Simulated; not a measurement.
Hf3N4 in space group I-43d (No. 220; Hf on 12a, N on 16c) under volume change, PBEsol (plane waves, PAW), shape and atoms relaxed at each volume.

```csv
V (Å³/atom),E − E(relaxed) (meV/atom),P (GPa),gap on the k-mesh (eV)
9.562,83.1,31.00,1.14
9.877,34.5,18.69,1.13
10.192,[?],[?],[?]
10.508,0.0,0.01,1.02
10.823,[?],[?],[?]
11.138,25.3,-11.71,0.95
11.453,51.7,-14.99,1.03
```

What belongs in the gaps?


- 10.823, E − E(relaxed) (meV/atom): 6.9
- 10.823, P (GPa): -6.73
- 10.823, gap on the k-mesh (eV): 0.96
- 10.192, E − E(relaxed) (meV/atom): 8.1
- 10.192, P (GPa): 8.45
- 10.192, gap on the k-mesh (eV): 1.09

What does a third-order Birch–Murnaghan fit give for V₀, B₀ and B′?

V₀ = 10.51 Å³/atom, B₀ = 240 GPa, B′ = 6.8.

The cell was relaxed with PBEsol under the symmetry of its start. The run is not spin-polarised. Spin–orbit coupling is left out wherever it is not named.

Potentials: the later of the program's two PAW sets.
